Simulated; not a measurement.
This cell of MgSe (rock salt) is off equilibrium:

```
MgSe
1.0
    0.00000     5.50839     5.50839
    2.75420     2.75420     5.50839
    2.75420     2.75420     0.00000
Se Mg
2 2
Cartesian
  0.00000   0.04459   0.00000
  2.75420   5.46381   2.75420
  2.75420   2.87420   2.75420
  2.75420   5.38839   5.50839
```

Calculation: PBE (plane waves to 420 eV, PAW, scalar-relativistic). k mesh 10×10×10 (Γ-centred), Fermi-Dirac smearing 0.05 eV. Compression counts positive. MgSe was relaxed with its symmetry unable to fall.

Question: Predict the force on every atom, in eV/Å.

Answer: 
| atom | Fx | Fy | Fz |
|---|---|---|---|
| Se1 | 0.000 | -0.506 | 0.000 |
| Se2 | 0.000 | 0.506 | 0.000 |
| Mg3 | 0.000 | -0.431 | 0.000 |
| Mg4 | 0.000 | 0.431 | 0.000 |

Question: What is the stress tensor (GPa)?

Answer: 
```
  -0.19     0.00     0.00
   0.00     2.27     0.00
   0.00     0.00     0.08
```
The pressure, a third of the trace, is 0.72 GPa.

(A displaced cell: forces are minus the slopes of the energy, force constants its curvatures, and phonons follow from these.)
